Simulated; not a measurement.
Input file for the program:

Input:
```yaml
crystal:
  lattice:
    - [4.0136050008, 0.0, 0.0]
    - [0.0, 4.0136050008, 0.0]
    - [0.0, 0.0, 11.3246822332]
  atoms:
    - { symbol: Ga, position: [0.5, 0.0, 0.8752755838] }
    - { symbol: As, position: [0.0, 0.0, 0.0] }
    - { symbol: Ga, position: [0.0, 0.5, 0.1247244162] }
    - { symbol: As, position: [0.5, 0.5, 0.2500344943] }
    - { symbol: Al, position: [0.5, 0.0, 0.3747544122] }
    - { symbol: As, position: [0.0, 0.0, 0.5] }
    - { symbol: Al, position: [0.0, 0.5, 0.6252455878] }
    - { symbol: As, position: [0.5, 0.5, 0.7499655057] }
kpoints:
  mp_grid: { grid: [7, 7, 3] }
hamiltonian:
  xc: r2scan
  pseudopotentials: { paw: { folder: ./paw }, kind: paw }
scf:
  occupations: { method: gaussian, width: 0.01 }
relax:
  f_tol: 0.002
  max_steps: 60
  cell: { stress_tol: 0.008 }
output: { eigenvalues: true }
```

Output (shortened):

```
Pseudopotential: Ga, paw, valence charge 13
Pseudopotential: As, paw, valence charge 15
Pseudopotential: Al, paw, valence charge 3
Functional definition: r2SCAN
Crystal: 8 atoms, lattice volume = 182.430 Å³
Basis set: ecut = 500 eV, 4673 PW (Γ), exchange–correlation on 120×120×360 points (64 copies of the dense FFT grid, shifted against one another)
Bands: 56, of which v1, the nominal top of the filled ones, is band 46 counted from 1 (45 counted from 0)
Symmetry: 8 space group operations
Space group: P-4m2 (ITA 115), of the structure as read, at distance tolerance 5.7e-5 Å
k-points: 20 of 147 (time reversal used)
iter 1 solved again at ethr=3.04e-3 eV; its pass at ethr=3.10e-3 eV (dr2=2.80e0 eV) is discarded
SCF iter   1: F=—  HF=-28124.121580 eV  |F-HF|=—  |Δ(HF+E_count)|=         —  Δρ=4.57e-2  dr2=2.80e0  dr2_τ=3.31e-2  ethr=3.04e-3  ⟨swp⟩=1.0  Hψ=5599  notcnv=0
preconditioner: auto → Resta (q_TF=auto, 2.434 Å⁻¹)
SCF iter   2: F=—  HF=-28124.014411 eV  |F-HF|=—  |Δ(HF+E_count)|=   1.07e-1  Δρ=2.49e-2  dr2=8.57e-1  dr2_τ=5.06e-3  ethr=3.04e-3  ⟨swp⟩=3.0  Hψ=1578  notcnv=0  defer=5
SCF iter   3: F=—  HF=-28124.080273 eV  |F-HF|=—  |Δ(HF+E_count)|=   6.59e-2  Δρ=6.11e-3  dr2=1.02e-1  dr2_τ=7.80e-4  ethr=9.31e-4  ⟨swp⟩=2.9  Hψ=1956  notcnv=0  defer=33
SCF iter   4: F=—  HF=-28124.032114 eV  |F-HF|=—  |Δ(HF+E_count)|=   4.82e-2  Δρ=2.45e-3  dr2=7.44e-3  dr2_τ=6.96e-5  ethr=1.11e-4  ⟨swp⟩=3.0  Hψ=2327  notcnv=0  defer=56
SCF iter   5: F=—  HF=-28124.035603 eV  |F-HF|=—  |Δ(HF+E_count)|=   3.49e-3  Δρ=6.00e-4  dr2=8.45e-4  dr2_τ=1.93e-5  ethr=8.09e-6  ⟨swp⟩=2.6  Hψ=1811  notcnv=0  defer=63
SCF iter   6: F=—  HF=-28124.034828 eV  |F-HF|=—  |Δ(HF+E_count)|=   7.75e-4  Δρ=1.63e-4  dr2=4.13e-5  dr2_τ=9.55e-7  ethr=9.18e-7  ⟨swp⟩=2.0  Hψ=2114  notcnv=0  defer=63
SCF iter   7: F=—  HF=-28124.034861 eV  |F-HF|=—  |Δ(HF+E_count)|=   3.21e-5  Δρ=7.44e-5  dr2=9.24e-6  dr2_τ=1.20e-7  ethr=4.48e-8  ⟨swp⟩=2.0  Hψ=2005  notcnv=0  defer=63
SCF iter   8: F=—  HF=-28124.034868 eV  |F-HF|=—  |Δ(HF+E_count)|=   7.26e-6  Δρ=2.01e-5  dr2=1.39e-6  dr2_τ=1.56e-8  ethr=1.00e-8  ⟨swp⟩=2.0  Hψ=1977  notcnv=0  defer=63
SCF iter   9: F=-28124.034868 eV  HF=-28124.034868 eV  |F-HF|=1.79e-9  |Δ(HF+E_count)|=   1.32e-7  Δρ=3.69e-6  dr2=2.81e-8  dr2_τ=6.26e-10  ethr=1.09e-10  ⟨swp⟩=8.8  Hψ=5494  notcnv=0
SCF 1 converged in 9 iterations: F = -28124.034868 eV  dr2 = 2.81e-8
relax step   1: F+E_penalty+E_count = -28124.03486796 eV  Δ(F+E_penalty+E_count) = +0.000e0 eV  max|allowed force component| = 1.962e-3 eV/Å  Δτ_max = 0.0000 Å  P = -0.001 GPa  Ω = 182.430 Å³  (9 SCF iters, dr2 threshold 1.00e-7 eV, accepted)
Crystal: 8 atoms, lattice volume = 182.428 Å³
Basis set: ecut = 500 eV, 4665 PW (Γ), exchange–correlation on 120×120×360 points (64 copies of the dense FFT grid, shifted against one another)
iter 1 solved again at ethr=4.03e-9 eV; its pass at ethr=3.10e-3 eV (dr2=3.71e-6 eV) is discarded
SCF iter   1: F=—  HF=-28124.034875 eV  |F-HF|=—  |Δ(HF+E_count)|=         —  Δρ=5.45e-5  dr2=4.64e-6  dr2_τ=2.93e-6  ethr=4.03e-9  ⟨swp⟩=3.2  Hψ=4785  notcnv=0
preconditioner: auto → Resta (q_TF=auto, 2.434 Å⁻¹)
SCF iter   2: F=—  HF=-28124.034886 eV  |F-HF|=—  |Δ(HF+E_count)|=   1.10e-5  Δρ=3.67e-5  dr2=2.23e-6  dr2_τ=9.07e-9  ethr=4.03e-9  ⟨swp⟩=2.0  Hψ=1520  notcnv=0
SCF iter   3: F=—  HF=-28124.034887 eV  |F-HF|=—  |Δ(HF+E_count)|=   1.08e-6  Δρ=5.80e-6  dr2=2.21e-7  dr2_τ=2.40e-9  ethr=2.43e-9  ⟨swp⟩=2.0  Hψ=1440  notcnv=0
SCF iter   4: F=—  HF=-28124.034887 eV  |F-HF|=—  |Δ(HF+E_count)|=   2.52e-8  Δρ=4.00e-6  dr2=1.76e-8  dr2_τ=3.08e-10  ethr=2.40e-10  ⟨swp⟩=3.0  Hψ=2051  notcnv=0
SCF iter   5: F=—  HF=-28124.034887 eV  |F-HF|=—  |Δ(HF+E_count)|=   1.50e-8  Δρ=1.90e-6  dr2=4.40e-9  dr2_τ=5.67e-11  ethr=4.06e-12  ⟨swp⟩=4.8  Hψ=3782  notcnv=0
SCF iter   6: F=-28124.034887 eV  HF=-28124.034887 eV  |F-HF|=9.97e-10  |Δ(HF+E_count)|=   6.58e-9  Δρ=5.98e-7  dr2=4.65e-10  dr2_τ=7.54e-12  ethr=4.06e-12  ⟨swp⟩=4.1  Hψ=3565  notcnv=0
SCF 2 converged in 6 iterations: F = -28124.034887 eV  dr2 = 4.65e-10
relax step   2: F+E_penalty+E_count = -28124.03488723 eV  Δ(F+E_penalty+E_count) = -1.927e-5 eV  max|allowed force component| = 7.047e-4 eV/Å  Δτ_max = 0.0001 Å  P =  0.000 GPa  Ω = 182.428 Å³  energy of the carried Pulay correction = +3.013e-7 eV  (6 SCF …
Crystal: 8 atoms, lattice volume = 182.427 Å³
iter 1 solved again at ethr=2.43e-10 eV; its pass at ethr=3.10e-3 eV (dr2=2.24e-7 eV) is discarded
SCF iter   1: F=—  HF=-28124.034889 eV  |F-HF|=—  |Δ(HF+E_count)|=         —  Δρ=1.41e-5  dr2=2.75e-7  dr2_τ=2.04e-7  ethr=2.43e-10  ⟨swp⟩=3.2  Hψ=4592  notcnv=0
preconditioner: auto → Resta (q_TF=auto, 2.434 Å⁻¹)
SCF iter   2: F=—  HF=-28124.034890 eV  |F-HF|=—  |Δ(HF+E_count)|=   7.47e-7  Δρ=9.53e-6  dr2=1.43e-7  dr2_τ=6.54e-10  ethr=2.43e-10  ⟨swp⟩=2.0  Hψ=1603  notcnv=0
SCF iter   3: F=—  HF=-28124.034890 eV  |F-HF|=—  |Δ(HF+E_count)|=   7.00e-8  Δρ=2.14e-6  dr2=1.60e-8  dr2_τ=1.99e-10  ethr=1.56e-10  ⟨swp⟩=2.0  Hψ=1506  notcnv=0
SCF iter   4: F=—  HF=-28124.034890 eV  |F-HF|=—  |Δ(HF+E_count)|=  6.77e-10  Δρ=1.09e-6  dr2=1.25e-9  dr2_τ=2.66e-11  ethr=1.74e-11  ⟨swp⟩=2.0  Hψ=1639  notcnv=0
SCF iter   5: F=-28124.034890 eV  HF=-28124.034890 eV  |F-HF|=3.49e-10  |Δ(HF+E_count)|=   1.03e-9  Δρ=5.19e-7  dr2=2.99e-10  dr2_τ=4.40e-12  ethr=1.00e-12  ⟨swp⟩=4.3  Hψ=3659  notcnv=0
SCF 3 converged in 5 iterations: F = -28124.034890 eV  dr2 = 2.99e-10
relax step   3: F+E_penalty+E_count = -28124.03488985 eV  Δ(F+E_penalty+E_count) = -2.624e-6 eV  max|allowed force component| = 1.021e-4 eV/Å  Δτ_max = 0.0001 Å  P =  0.000 GPa  Ω = 182.427 Å³  energy of the carried Pulay correction = +3.734e-7 eV  (5 SCF …
Crystal: 8 atoms, lattice volume = 182.427 Å³
iter 1 solved again at ethr=1.28e-7 eV; its pass at ethr=3.10e-3 eV (dr2=1.18e-4 eV) is discarded
SCF iter   1: F=—  HF=-28124.034878 eV  |F-HF|=—  |Δ(HF+E_count)|=         —  Δρ=8.47e-7  dr2=5.17e-10  dr2_τ=4.61e-10  ethr=1.28e-7  ⟨swp⟩=3.4  Hψ=7470  notcnv=0
preconditioner: auto → Resta (q_TF=auto, 2.434 Å⁻¹)
SCF iter   2: F=—  HF=-28124.034896 eV  |F-HF|=—  |Δ(HF+E_count)|=   1.82e-5  Δρ=4.85e-7  dr2=2.02e-10  dr2_τ=1.43e-11  ethr=1.00e-12  ⟨swp⟩=3.5  Hψ=2790  notcnv=0
SCF iter   3: F=—  HF=-28124.034896 eV  |F-HF|=—  |Δ(HF+E_count)|=  2.40e-10  Δρ=2.54e-7  dr2=5.81e-11  dr2_τ=2.68e-12  ethr=1.00e-12  ⟨swp⟩=2.0  Hψ=1936  notcnv=0
SCF iter   4: F=—  HF=-28124.034896 eV  |F-HF|=—  |Δ(HF+E_count)|=  1.02e-10  Δρ=1.03e-7  dr2=1.08e-11  dr2_τ=4.37e-13  ethr=1.00e-12  ⟨swp⟩=1.0  Hψ=1120  notcnv=0
SCF iter   5: F=-28124.034896 eV  HF=-28124.034896 eV  |F-HF|=7.28e-12  |Δ(HF+E_count)|=  1.46e-11  Δρ=3.03e-8  dr2=1.35e-12  dr2_τ=4.19e-14  ethr=1.00e-12  ⟨swp⟩=4.0  Hψ=4680  notcnv=0
SCF 4 converged in 5 iterations: F = -28124.034896 eV  dr2 = 1.35e-12
relax step   4: F+E_penalty+E_count = -28124.03489613 eV  Δ(F+E_penalty+E_count) = -6.280e-6 eV  max|allowed force component| = 1.010e-4 eV/Å  Δτ_max = 0.0000 Å  P =  0.000 GPa  Ω = 182.427 Å³  stress off target by 1.19e-4 GPa  SCF on the basis re-selected at …
basis re-selected at this cell: Δ(F+E_penalty+E_count) = -6.280e-6 eV, ΔP =  0.000 GPa vs the last step
the relaxation is at rest under the 8 symmetry operations that the run kept from its start: a minimum is not shown …
SCF converged after 5 iterations
Stability not checked: this state was not tested for a lower state beside it, because too few of the mixer's solves of this state at the end of the SCF gave a …
Free energy (F): -28124.034896 eV
Harris-Foulkes:  -28124.034896 eV  (|F-HF|=7.28e-12)
Internal energy: -28124.034896 eV  (E = F + TS)
E sigma→0 (E₀):  -28124.034896 eV
Fermi energy:    7.518655 eV
--- Per-component energies (eV) ---
  E_band       = -1261.504684
  E_kinetic    = 659.903828
  E_local      = -13469.667058  (includes V_loc(G=0)·N_el)
  E_nonlocal   = -1735.747207
  E_hartree    = 7548.217041
  E_xc         = -450.318610
  E_vxc        = -492.122098  (∫ρ·V_xc dr)
  E_paw        = -13061.810845  (= ΣΔE_a)
  E_vpaw       = -1345.080653  (= ΣTr[D̂ρ^β])
  E_aug_tail   = 0.000147  (compensation charges beyond the density's cutoff)
  E_vtau       = 24.774268  (kinetic-family band-sum trace: ∫τ·v_τ [+ j·A + Jᵃ·Aᵃ] dr)
  E_ewald      = -7607.356268
  E_core_change = -7.255924  (= ΣΔE_core)
  E_smearing   =  0.000000  (= −TS)
  E_closure    = 0.000000  (closes the sum)
  Σ components = -28124.034896   (vs F -28124.034896, Δ=0.00e0)
  [band-id]    e_kinetic+e_local+e_nonlocal+2·e_hartree+e_vxc+e_vpaw+e_augmentation_tail+e_vtau = -1261.504691   (vs E_band -1261.504684, Δ=-7.09e-6)
--- Forces (eV/Å), atoms counted from 1 ---
  atom   1  Ga     0.00000000     0.00000000    -0.00008348
  atom   2  As     0.00000000     0.00000000     0.00000000
  atom   3  Ga     0.00000000     0.00000000     0.00008348
  atom   4  As     0.00000000     0.00000000    -0.00006474
  atom   5  Al     0.00000000     0.00000000     0.00010096
  atom   6  As     0.00000000     0.00000000     0.00000000
  atom   7  Al     0.00000000     0.00000000    -0.00010096
  atom   8  As     0.00000000     0.00000000     0.00006474
  max |Σ_I F_I| component: 6.21e-17 eV/Å
--- Stress (GPa, compression-positive) ---
       -0.000119       0.000000       0.000000
        0.000000      -0.000119       0.000000
        0.000000       0.000000       0.000032
  P = ⅓ Tr σ = -0.0001 GPa (-0.001 kbar)
--- Band table (eV; the first three rows and the last of 20) ---
  k-point 0: bands = ["-28.8615", "-28.8595", "-28.8595", "-28.8488", "-28.8486", "-28.7026", "-28.7026", "-28.7009", "-28.7009", "-28.6774", "-28.6774", "-28.6774", "-28.6774", "-28.6691", "-28.6691", "-28.5495", "-28.5493", "-28.5493", "-28.5386", …
  k-point 1: bands = ["-28.8615", "-28.8595", "-28.8595", "-28.8488", "-28.8486", "-28.7026", "-28.7026", "-28.7009", "-28.7009", "-28.6774", "-28.6774", "-28.6774", "-28.6774", "-28.6691", "-28.6691", "-28.5495", "-28.5493", "-28.5493", "-28.5386", …
  k-point 2: bands = ["-28.8613", "-28.8596", "-28.8595", "-28.8487", "-28.8486", "-28.7027", "-28.7026", "-28.7009", "-28.7006", "-28.6775", "-28.6774", "-28.6774", "-28.6774", "-28.6691", "-28.6688", "-28.5495", "-28.5493", "-28.5493", "-28.5385", …
  k-point 19: bands = ["-28.8600", "-28.8600", "-28.8592", "-28.8492", "-28.8479", "-28.7030", "-28.7030", "-28.6991", "-28.6991", "-28.6780", "-28.6780", "-28.6779", "-28.6779", "-28.6677", "-28.6676", "-28.5497", "-28.5497", "-28.5471", "-28.5377", …
--- Relaxed structure (3 steps of the walk, 3 accepted, 1 SCFs on fresh bases) ---
  F+E_penalty+E_count = -28124.03489613 eV   max|allowed force component| = 1.010e-4 eV/Å   (the final SCF, on the basis selected at the relaxed cell)
  cell:  # Å, volume = 182.4274 Å³
    - [4.01234470384972, 0.0, 0.0]
    - [0.0, 4.01234470384972, 0.0]
    - [0.0, 0.0, 11.331658762030104]
  atoms:
    - { symbol: Ga, position: [0.5, 0.0, 0.8752840681008828] }
    - { symbol: As, position: [0.0, 0.0, 0.0] }
    - { symbol: Ga, position: [0.0, 0.5, 0.1247159318991172] }
    - { symbol: As, position: [0.5, 0.5, 0.25001470612952087] }
    - { symbol: Al, position: [0.5, 0.0, 0.3747572839173466] }
    - { symbol: As, position: [0.0, 0.0, 0.49999999999999994] }
    - { symbol: Al, position: [0.0, 0.5, 0.6252427160826532] }
    - { symbol: As, position: [0.5, 0.5, 0.7499852938704793] }
```

Cost: very roughly 2.6 core-minutes on shared cores.

The start of the workflow was typed in or built on a structure type; neither database checked (COD, Materials Project) lists it. Whether it is the stable phase at ambient conditions was not checked. The cell was relaxed with r²SCAN under the symmetry of its start; its stability against distortions is not shown here. Spin–orbit coupling is left out wherever it is not named.

Potentials: the earlier of the program's two PAW sets. The files were generated under PBE; for other functionals the program regenerates the frozen cores, and for LDA and PBEsol the local potential too.

The program is a plane-wave DFT code.
